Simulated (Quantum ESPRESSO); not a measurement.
Space group Fm-3m (No. 225); a = b = c = 8.917 Å, α = β = γ = 90.00°

```tsv
atom	site	symmetry	x	y	z
H	24e	4m.m	0.0000	0.0000	0.2983
Al	4b	m-3m	0.5000	0.5000	0.5000
Cs	8c	-43m	0.2500	0.2500	0.2500
Tl	4a	m-3m	0.0000	0.0000	0.0000
```
(The calculation used a cell of 10 atoms; values per cell refer to that cell.)

The geometry is that of Materials Project entry mp-989575, symmetrised and not relaxed again.

Problem. What does norm-conserving LDA (Quantum ESPRESSO, 74 Ry, no spin-orbit coupling) give for the electronic structure near the Fermi level?

Solution. The LDA gap is indirect, 0.84 eV, from X to L; the smallest direct gap is 1.75 eV. Spin-orbit coupling is left out; with 6p states at a band edge it can lower the gap by many tenths of an eV, most of a small gap.

The structure is a Materials Project entry; no match was found in the copy of COD used, and its stability was not checked.
